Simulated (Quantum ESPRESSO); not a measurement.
# Kohn-Sham bands of WS2 (R3m)

```xyz
3
Lattice="-1.5924 2.7582 0.0000 -3.1849 0.0000 0.0000 -1.5924 0.9194 6.4898" Properties=species:S:1:pos:R:3 pbc="T T T"
W      0.0000     0.0000    -0.0130
S     -1.5924     0.9194    -1.5727
S     -1.5924     0.9194     1.5461
```

Materials Project entry mp-9813; symmetrised, unrelaxed at this level. COD (Crystallography Open Database) has the formula in 2 space groups, this one among them (matched by group alone). Level: PBE, no spin polarisation, no spin-orbit coupling; pw.x of Quantum ESPRESSO at 60 Ry with PseudoDojo potentials, 12×12×12 k-points, Wannier90. Density: 12×12×12 mesh, cold smearing 0.01 Ry. The cell is built of weakly bound layers, chains or molecules, whose nearest atoms lie 3.84 Å apart. Database cells relaxed without dispersion often hold them too far apart, which can enlarge gaps and weakens couplings between them; spacing and stacking were not compared with the measured crystal. Spin-orbit coupling is left out although heavy elements are present.

Energies are relative to the valence-band maximum; weights are on the orthonormalised atomic waves of the pseudopotential files, averaged over the group. 26 electrons a cell are treated as valence.

```json
[
 {"bands": "1", "from (eV)": "-74.57", "to (eV)": "-74.55", "filling": "filled", "weight on atomic waves": "?"},
 {"bands": "2–4", "from (eV)": "-38.99", "to (eV)": "-38.66", "filling": "filled", "weight on atomic waves": "?"},
 {"bands": "5–6", "from (eV)": "-15.38", "to (eV)": "-12.77", "filling": "filled", "weight on atomic waves": "?"},
 {"bands": "7–13", "from (eV)": "-7.22", "to (eV)": "0.00", "filling": "filled", "weight on atomic waves": "?"}
]
```

Which atomic shells make up each group?


- 1, weight on atomic waves: W 5s 97 %
- 2–4, weight on atomic waves: W 5p 98 %
- 5–6, weight on atomic waves: S 3s 77 %, W 5d 11 %, W 6s 8 %
- 7–13, weight on atomic waves: S 3p 60 %, W 5d 32 %

The Kohn-Sham gap over both meshes and the path is 1.25 eV.
